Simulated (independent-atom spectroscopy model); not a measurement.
Calculated thin-foil intensities (RBEB ionisation, xraylib yields and rates) for an ideal detector. Only a fixed set of main lines is modelled (Kα, Kβ; from Sc Lℓ, Lη, Lα, Lβ1-4,6,15, Lγ1-3; from Gd Mα and Mβ, which are rough), and Siegbahn partners within 80 eV are merged at their weighted mean. Lines under 0.5 % are left out. Conditions: 120 keV beam, spectrum up to 10 keV.

Question: Every element of the compound shows at least one peak. Which elements are present, and in what ratio?

| energy (keV) | relative intensity |
| --- | --- |
| 0.446 | 4.2 |
| 0.454 | 1.4 |
| 0.511 | 16.8 |
| 0.518 | 5.9 |
| 0.525 | 44.4 |
| 0.590 | 1.5 |
| 0.677 | 100.0 |
| 1.482 | 3.6 |
| 1.542 | 1.3 |
| 1.694 | 88.4 |
| 1.752 | 37.9 |
| 1.823 | 5.2 |
| 2.051 | 0.58 |
| 4.950 | 41.8 |
| 5.427 | 5.5 |

In this model the signal per atom, relative to the largest, is 0.946 for the peak at 4.950, 0.502 for the peak at 0.525, 0.566 for the peak at 0.677, 1.00 for the peak at 1.694.

Answer: Rb₂VO₂F₄. Assignments: 0.446 V Lℓ, 0.454 V Lη, 0.511 V Lα1,2, 0.518 V Lβ1, 0.525 O Kα1,2, 0.590 V Lβ3,4, 0.677 F Kα1,2, 1.482 Rb Lℓ, 1.542 Rb Lη, 1.694 Rb Lα1,2, 1.752 Rb Lβ1, 1.823 Rb Lβ3,4, 2.051 Rb Lγ2,3, 4.950 V Kα1,2, 5.427 V Kβ1,3. Intensity over signal per atom gives V 41.8/0.946 ≈ 44, O 44.4/0.502 ≈ 88, F 100.0/0.566 ≈ 180, Rb 88.4/1.00 ≈ 88, in the ratio 1 : 2 : 4 : 2.
